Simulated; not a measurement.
Values for one crystal, relaxed and computed with r²SCAN in a plane-wave PAW code; other levels are named.

```yaml
volume_per_atom: 16.09 Å³
electronic_character: metallic (no gap)
Density of states at the Fermi level: 0.45 states/eV per atom (mean over ±0.08 eV)
Formation energy from the elements (no fitted shifts): -0.54 eV/atom
```

Q: Pick the material that matches.
A) YSe, rock salt
B) Y2Co3Ge5, C2/c (Pearson symbol mS40)
C) HfGeTe, P4/nmm (Hf on 2c, Te on 2c, Ge on 2a)
D) LaGe2Pd2, I4/mmm (La on 2a, Ge on 4e, Pd on 4d)

A: B, Y2Co3Ge5, C2/c (Pearson symbol mS40)

The workflow started from a Materials Project entry (that database holds measured and hypothetical structures alike); the Crystallography Open Database copy checked does not list it. Whether it is the stable phase at ambient conditions was not checked. The r²SCAN relaxation kept the symmetry of its start; its stability against distortions is not shown here. Spin order of the final state: ferromagnetic, the only order run, not a proven ground state. Other orbital occupations within this spin state were not tried. The references are the lowest solids computed at this level, not always the standard phases. Scalar-relativistic: spin–orbit coupling is off unless named, which matters more the heavier the elements.

Potentials: the later of the program's two PAW sets.
